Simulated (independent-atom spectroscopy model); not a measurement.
**X-ray reflectivity of GaP / SiC**

Calculated: specular X-ray reflectivity by Parratt recursion with Névot-Croce roughness and Henke factors; no beam divergence or background; θ is the grazing angle of incidence, not 2θ. Photon energy 8047.8 eV; layers from the top.

```
layer  density (g/cm³)  thickness (nm)  roughness of its top (nm)
  GaP              4.1            55.6                       0.72
  SiC             3.21       substrate                       0.52
```

```
θ (°)  log₁₀ R
 0.07    -0.01
 0.09    -0.01
 0.11    -0.01
 0.13    -0.01
 0.15    -0.02
 0.17    -0.02
 0.19    -0.02
 0.21    -0.03
 0.23    -0.04
 0.25    -0.05
 0.27    -0.10
 0.29    -0.62
 0.31    -0.82
 0.33    -1.08
 0.35    -1.21
 0.37    -1.52
 0.39    -1.47
 0.41    -1.71
 0.43    -1.88
 0.45    -1.83
 0.47    -2.02
 0.49    -2.22
 0.51    -2.14
 0.53    -2.25
 0.55    -2.49
 0.57    -2.46
 0.59    -2.45
 0.61    -2.67
 0.63    -2.78
 0.65    -2.69
 0.67    -2.78
 0.69    -3.01
 0.71    -2.99
 0.73    -2.94
 0.75    -3.11
 0.77    -3.28
 0.79    -3.19
 0.81    -3.19
 0.83    -3.41
 0.85    -3.50
 0.87    -3.39
 0.89    -3.45
 0.91    -3.68
 0.93    -3.69
 0.95    -3.59
 0.97    -3.70
 0.99    -3.93
 1.01    -3.88
 1.03    -3.80
 1.05    -3.95
 1.07    -4.16
 1.09    -4.05
 1.11    -4.01
 1.13    -4.20
 1.15    -4.37
 1.17    -4.23
 1.19    -4.22
 1.21    -4.44
 1.23    -4.57
 1.25    -4.41
```

The reflectivity stays below one half from 0.29° on. Away from its ends the grid shows 13 minima deeper than 0.02 in log₁₀ R, and log₁₀ R is -4.4 at 1.25°. Above the critical angle this step would barely resolve the fastest fringes.
